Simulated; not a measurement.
BaTiO$_{3}$:
```xyz
5
Lattice="3.9852 0.0000 0.0000 0.0000 3.9852 0.0000 0.0000 0.0000 4.2025" Properties=species:S:1:pos:R:3 pbc="T T T"
Ba     0.0000     0.0000     4.1929
Ti     1.9926     1.9926     2.0191
O      1.9926     1.9926     0.2072
O      0.0000     1.9926     2.2222
O      1.9926     0.0000     2.2222
```

Relaxed with PBE.

Problem. Give charges and volumes of the independent atoms from Bader basins, DFT-PBE with PAW potentials.

Solution. 

```json
[
 {"atom": "Ba1", "Bader charge (e)": "+1.54", "Bader volume (Å³)": "21.1"},
 {"atom": "Ti2", "Bader charge (e)": "+2.19", "Bader volume (Å³)": "7.4"},
 {"atom": "O3", "Bader charge (e)": "-1.21", "Bader volume (Å³)": "12.7"},
 {"atom": "O4", "Bader charge (e)": "-1.26", "Bader volume (Å³)": "12.8"}
]
```

Space group P4mm. The cell was relaxed with PBE under the symmetry of its start. At this level the phase is dynamically unstable (imaginary phonons). No spin polarisation was allowed. Spin–orbit coupling is left out wherever it is not named.

Potentials: the later of the program's two PAW sets.
